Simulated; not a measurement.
C:
```yaml
crystal:
  lattice:
    - [9.40668, 0.00000, 0.00000]
    - [-4.70334, 8.14642, 0.00000]
    - [0.00000, 0.00000, 26.00000]
  atoms:
    - { symbol: C, position: [0.15127, 0.00000, 0.50000] }
    - { symbol: C, position: [0.15127, 0.15127, 0.50000] }
    - { symbol: C, position: [0.00000, 0.15127, 0.50000] }
    - { symbol: C, position: [0.84873, 0.00000, 0.50000] }
    - { symbol: C, position: [0.84873, 0.84873, 0.50000] }
    - { symbol: C, position: [0.00000, 0.84873, 0.50000] }
    - { symbol: C, position: [0.29917, 0.00000, 0.50000] }
    - { symbol: C, position: [0.29917, 0.29917, 0.50000] }
    - { symbol: C, position: [0.00000, 0.29917, 0.50000] }
    - { symbol: C, position: [0.70083, 0.00000, 0.50000] }
    - { symbol: C, position: [0.70083, 0.70083, 0.50000] }
    - { symbol: C, position: [0.00000, 0.70083, 0.50000] }
    - { symbol: C, position: [0.42908, 0.00000, 0.50000] }
    - { symbol: C, position: [0.42908, 0.42908, 0.50000] }
    - { symbol: C, position: [0.00000, 0.42908, 0.50000] }
    - { symbol: C, position: [0.57092, 0.00000, 0.50000] }
    - { symbol: C, position: [0.57092, 0.57092, 0.50000] }
    - { symbol: C, position: [0.00000, 0.57092, 0.50000] }
```
Free-standing layer in the xy plane with vacuum along z and no interaction between images.

In-plane strain on the r²SCAN+D4-relaxed layer, atoms relaxed; r²SCAN+D4 in a plane-wave PAW code. Band edges on the k-mesh, from the upper vacuum level. Strained cells keep their symmetry and size, so buckling under compression is not allowed; words on stability below refer to the unstrained layer.

```csv
strain x / y (%),ΔE (meV/atom),tension xx (N/m),tension yy (N/m),VBM (eV),CBM (eV)
-4 / -4,109.7,-11.33,-11.33,-5.19,-4.75
-2 / -2,26.0,-5.13,-5.13,-5.34,-4.82
-1 / 0,2.2,-1.64,-0.73,-5.42,-4.87
0 / 0,0.0,0.00,0.00,-5.48,-4.89
1 / 0,2.1,1.58,0.69,-5.49,-4.90
2 / 2,23.4,4.20,4.20,-5.62,-4.94
4 / 4,88.7,7.60,7.60,-5.76,-4.98
```

Space group P6/mmm (graphdiyne-type). The layer was typed in or built on a layer type; whether it exists free-standing was not checked. It is flat by the symmetry kept. Symmetry was held in the r²SCAN+D4 relaxation; whether a distortion lowers the energy is not shown.

Potentials: the later of the program's two PAW sets.

Edges and masses are those of Kohn–Sham bands, whose gap is no quasiparticle gap.
